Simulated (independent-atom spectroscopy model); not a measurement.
## X-ray reflectivity of V / WO₃ / TiSi₂ / TiN / SrTiO₃

Model calculation of the specular X-ray reflectivity by Parratt recursion with Névot-Croce roughness and Henke factors; no beam divergence or background; θ is the grazing angle of incidence, not 2θ. Photon energy 6930.3 eV; layers from the top.

| layer | density (g/cm³) | thickness (nm) | roughness of its top (nm) |
| --- | --- | --- | --- |
| V | 5.98 | 25.9 | 0.63 |
| WO₃ | 7.11 | 1.78 | 0.59 |
| TiSi₂ | 3.53 | 25.6 | 0.54 |
| TiN | 5.02 | 19.5 | 0.37 |
| SrTiO₃ | 5.12 | substrate | 0.26 |

(θ (°), log₁₀ R): (0.070, -0.02), (0.090, -0.03), (0.110, -0.03), (0.130, -0.04), (0.150, -0.05), (0.170, -0.05), (0.190, -0.06), (0.210, -0.07), (0.230, -0.08), (0.250, -0.09), (0.270, -0.11), (0.290, -0.12), (0.310, -0.14), (0.330, -0.17), (0.350, -0.21), (0.370, -0.29), (0.390, -0.42), (0.410, -0.65), (0.430, -0.97), (0.450, -0.95), (0.470, -1.02), (0.490, -1.24), (0.510, -1.41), (0.530, -1.57), (0.550, -1.79), (0.570, -1.68), (0.590, -1.53), (0.610, -1.63), (0.630, -1.94), (0.650, -2.19), (0.670, -2.20), (0.690, -2.25), (0.710, -2.30), (0.730, -2.17), (0.750, -2.06), (0.770, -2.13), (0.790, -2.45), (0.810, -2.90), (0.830, -2.79), (0.850, -2.67), (0.870, -2.71), (0.890, -2.67), (0.910, -2.55), (0.930, -2.53), (0.950, -2.69), (0.970, -3.12), (0.990, -3.61), (1.010, -3.19), (1.030, -3.00), (1.050, -3.05)

The reflectivity stays below one half from 0.39° on. Away from its ends the grid shows 5 minima deeper than 0.02 in log₁₀ R, and log₁₀ R is -3.0 at 1.05°. Above the critical angle this step would barely resolve the fastest fringes.
